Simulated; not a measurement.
SrO:
```xyz
4
Lattice="3.5548 0.0000 0.0000 0.0000 3.5548 0.0000 0.0000 0.0000 31.0000" Properties=species:S:1:pos:R:3 pbc="T T F"
Sr     0.0000     1.7774    14.2151
O      1.7774     0.0000    14.3199
O      0.0000     1.7774    16.6801
Sr     1.7774     0.0000    16.7849
```
The layer is periodic in x and y and isolated along z.

Relaxed with r²SCAN+D4. Special points in fractions of this cell's reciprocal vectors: M (0.500, 0.500, 0.000); Γ (0.000, 0.000, 0.000); X (0.000, 0.500, 0.000).

Question: List the band energies nearest the valence-band maximum at these points for the unnamed program at the r²SCAN+D4 level (PAW).

Answer: In eV from the valence-band maximum; four levels below and at most one above, none deeper than 8.9 eV; … stands for higher levels left out; points with the same levels are listed once.

| k | below | above |
|---|---|---|
| M | -0.45 -0.45 -0.09 -0.09 | … |
| Γ | -0.13 -0.13 0.00 0.00 | 2.50 … |
| X | -1.16 -1.16 -0.92 -0.92 | … |

Space group P4/nmm (square). The layer was typed in or built on a layer type; whether it exists free-standing was not checked. The r²SCAN+D4 relaxation kept the symmetry of its start; its stability against distortions is not shown here. Scalar-relativistic: spin–orbit coupling is off unless named, which matters more the heavier the elements.

Potentials: the later of the program's two PAW sets.
